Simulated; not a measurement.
**Question.** B$_{2}$O$_{3}$ in space group P3_121 (No. 152; B on 6c, O on 6c, O on 3a) is relaxed with PBEsol in a plane-wave PAW code. What lattice parameters of the conventional cell result?

**Answer.** a = 4.349 Å, c = 8.371 Å.

**Question.** Give the free coordinates with the occupied sites.

**Answer.** In one choice of origin and axes:

| atom | site | symmetry | x | y | z |
|---|---|---|---|---|---|
| B | 6c | 1 | 0.3984 | 0.1661 | 0.1081 |
| O | 6c | 1 | 0.1470 | 0.5491 | 0.4603 |
| O | 3a | .2. | 0.1592 | 0.1592 | 0.0000 |

**Question.** Is it a metal or does it have a gap at this level?

**Answer.** A gap of 6.37 eV, indirect.

The workflow started from a Materials Project entry (that database holds measured and hypothetical structures alike); the Crystallography Open Database files this formula in space group No. 152, but the cells were not matched. Its standing as an ambient phase is unchecked. Symmetry was held in the PBEsol relaxation; its stability against distortions is not shown here.

Potentials: the later of the program's two PAW sets.
